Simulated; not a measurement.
**CaPb under compression and expansion**

```xyz
2
Lattice="3.5666 0.0000 0.0000 0.0000 3.5666 0.0000 0.0000 0.0000 4.6275" Properties=species:S:1:pos:R:3 pbc="T T T"
Ca    0.0000    0.0000    0.0000
Pb    1.7833    1.7833    2.3138
```

Structure from Materials Project entry mp-20034 (possibly hypothetical), not relaxed further.

Spin–orbit coupling is left out, though it moves levels of the heavy atoms by tenths of an eV or more.

All numbers are computed: DFT, LDA, all-electron LAPW, scalar-relativistic; DFT, LDA, PAW with the program's default frozen-core files, scalar-relativistic.

For LAPW: a Γ-centred 10×10×8 k mesh, Fermi–Dirac smearing of 0.05 eV, basis error target 0.5 meV/atom, no spin polarisation. PAW takes a cutoff of 420 eV at this cell (files made with PBE, cores remade for this functional). The runs share mesh, smearing and spin set-up. Plane-wave (PAW) pressures include the program's estimate of the Pulay term.

The cell above is scaled evenly, with fractional coordinates and shape held.

```tsv
V/V(cell)	V (Å³/atom)	P, LAPW (GPa)	P, PAW (GPa)
0.9500	27.961	-0.93	-0.93
0.9750	28.697	-1.90	-1.90
1.0000	29.433	-2.74	-2.74
1.0250	30.169	?	?
1.0500	30.905	-4.09	-4.09
```

Task: Fill in the row V/V(cell) = 1.0250.

Result: P, LAPW (GPa) = -3.47, P, PAW (GPa) = -3.46.

Run times: 10 timed runs behind this (inputs of 2 atoms) took 6.7 to 36 s of wall time each (median 22 s), on one thread of Arm Neoverse V1. Launch command: `dft run input.yaml --threads 1 --pin off --max-ram 2048MiB --backend cpu --events-out ev --progress --plain --runs-dir out`. The hosts were shared, and the program was a development build.
